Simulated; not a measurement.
An input:

Input:
```yaml
crystal:
  lattice:
    - [-1.9748763942, 1.9748763942, 4.7416688606]
    - [1.9748763942, -1.9748763942, 4.7416688606]
    - [1.9748763942, 1.9748763942, -4.7416688606]
  atoms:
    - { symbol: Y, position: [0.0, 0.0, 0.0] }
    - { symbol: Si, position: [0.6283212526, 0.6283212526, 0.0] }
    - { symbol: Si, position: [0.3716787474, 0.3716787474, 0.0] }
    - { symbol: Ni, position: [0.25, 0.75, 0.5] }
    - { symbol: Ni, position: [0.75, 0.25, 0.5] }
kpoints:
  mp_grid: { grid: [15, 15, 15] }
  band_path:
    path:
      - [[0.0, 0.0, 0.0], [0.0, 0.0, 0.5], [0.25, 0.25, 0.25], [0.0, 0.5, 0.0], [0.0, 0.0, 0.0], [0.5, 0.5, -0.5], [0.2933668026, 0.7066331974, -0.2933668026]]  # Γ-X-P-N-Γ-M-S
      - [[-0.2933668026, 0.2933668026, 0.2933668026], [0.0, 0.0, 0.0]]  # S_0-Γ
      - [[0.0, 0.0, 0.5], [-0.0867336053, 0.0867336053, 0.5]]  # X-R
      - [[0.5, 0.5, -0.0867336053], [0.5, 0.5, -0.5]]  # G-M
    npoints: 12
hamiltonian:
  xc: r2scan
  pseudopotentials: { kind: paw }
scf:
  n_extra_bands: 10
  convergence: { dr2_threshold: 0.0000000001 }
  occupations: { method: gaussian, width: 0.05 }
checkpoint: { write: metal.run }
output:
  forces: true
  stress: true
  eigenvalues: true
  cutoff_correction: 700 eV
  dos:
    e_range: [-15.0, 12.0]
    de: 0.05
    nscf_kmesh: { grid: [22, 22, 22] }
    projected: { site_lists: { cell: [Ni, Si, Y] } }
```

Question: How many symmetry operations and irreducible k-points will the run report?

Answer: 16 operations, 288 of 3375 k-points.

Question: With a cutoff of 500 eV, how many plane waves at Γ?

Answer: 1865.

It took around 4 core-minutes (rough) on shared server cores.

Space group I4/mmm. The workflow started from a Materials Project entry (that database holds measured and hypothetical structures alike); the Crystallography Open Database files this formula in space group No. 139, but the cells were not matched. Whether it is the stable phase at ambient conditions was not checked. The r²SCAN relaxation kept the symmetry of its start; whether a distortion lowers the energy is not shown. The run is not spin-polarised.

Potentials: the later of the program's two PAW sets.

The program is a plane-wave DFT code.
